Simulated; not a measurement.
Input:

ZrMo2:
Space group Fd-3m, origin choice 1 (No. 227); a = b = c = 7.5950 Å, α = β = γ = 90.00°

```
atom  site  symmetry       x       y       z
----  ----  --------  ------  ------  ------
Zr      8a      -43m  0.0000  0.0000  0.0000
Mo     16d      .-3m  0.6250  0.6250  0.6250
```
(The calculation used a cell of 6 atoms; values per cell refer to that cell.)

This is the r²SCAN-relaxed structure.

Task: All from plane-wave PAW r²SCAN, unless another level is named. Predict the formation energy from the elements (no fitted shifts).

Result: -137 meV/atom.

Task: Predict the density of states at the Fermi level.

Result: 0.51 states/eV per atom (mean over ±0.08 eV).

The workflow started from a Materials Project entry (that database holds measured and hypothetical structures alike); the Crystallography Open Database files this formula in space group No. 227, but the cells were not matched. Whether it is the stable phase at ambient conditions was not checked. The r²SCAN relaxation kept the symmetry of its start; whether a distortion lowers the energy is not shown. The run is not spin-polarised. The references are the lowest solids computed at this level, not always the standard phases. Spin–orbit coupling is left out wherever it is not named.

Potentials: the later of the program's two PAW sets.
